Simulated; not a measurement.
GaSe:
Space group R3m, hexagonal axes (No. 160); a = b = 3.816 Å, c = 27.302 Å, α = β = 90.00°, γ = 120.00°

```json
[
 {"atom": "Ga", "site": "3a", "symmetry": "3m", "x": "0.0000", "y": "0.0000", "z": "0.0454"},
 {"atom": "Ga", "site": "3a", "symmetry": "3m", "x": "0.0000", "y": "0.0000", "z": "0.9550"},
 {"atom": "Se", "site": "3a", "symmetry": "3m", "x": "0.0000", "y": "0.0000", "z": "0.7550"},
 {"atom": "Se", "site": "3a", "symmetry": "3m", "x": "0.0000", "y": "0.0000", "z": "0.5787"}
]
```
(The calculation used a cell of 4 atoms; values per cell refer to that cell.)

Relaxed at zero pressure with DFT-PBE with PAW potentials.

Problem. The volume is raised by 6 % and shape and atoms relax at that volume. What pressure results, and how do the axes share the change?

Solution. -0.1 GPa; a 0.0 %, b 0.0 %, c 5.9 %; the energy rises by 0 meV/atom.

Problem. The gap sampled on the k-mesh is 1.36 eV before. And after?

Solution. 1.51 eV.

Problem. Give the new structure.

Solution. 
Space group R3m, hexagonal axes (No. 160); a = b = 3.817 Å, c = 28.921 Å, α = β = 90.00°, γ = 120.00°

```json
[
 {"atom": "Ga", "site": "3a", "symmetry": "3m", "x": "0.0000", "y": "0.0000", "z": "0.0429"},
 {"atom": "Ga", "site": "3a", "symmetry": "3m", "x": "0.0000", "y": "0.0000", "z": "0.9575"},
 {"atom": "Se", "site": "3a", "symmetry": "3m", "x": "0.0000", "y": "0.0000", "z": "0.7500"},
 {"atom": "Se", "site": "3a", "symmetry": "3m", "x": "0.0000", "y": "0.0000", "z": "0.5836"}
]
```

The phase is kept; no other phase was compared at this pressure.

The first step of the workflow began from a Materials Project structure, measured or hypothetical; the Crystallography Open Database copy checked does not list it. It is one of several stacking polytypes of GaSe, which differ in how the same layers are stacked. The PBE relaxation kept the symmetry of its start; its stability against distortions is not shown here. A crystal of weakly bound layers computed without a dispersion correction: the cell and the soft elastic constants depend strongly on that. Spin–orbit coupling is left out wherever it is not named.

Potentials: the later of the program's two PAW sets.
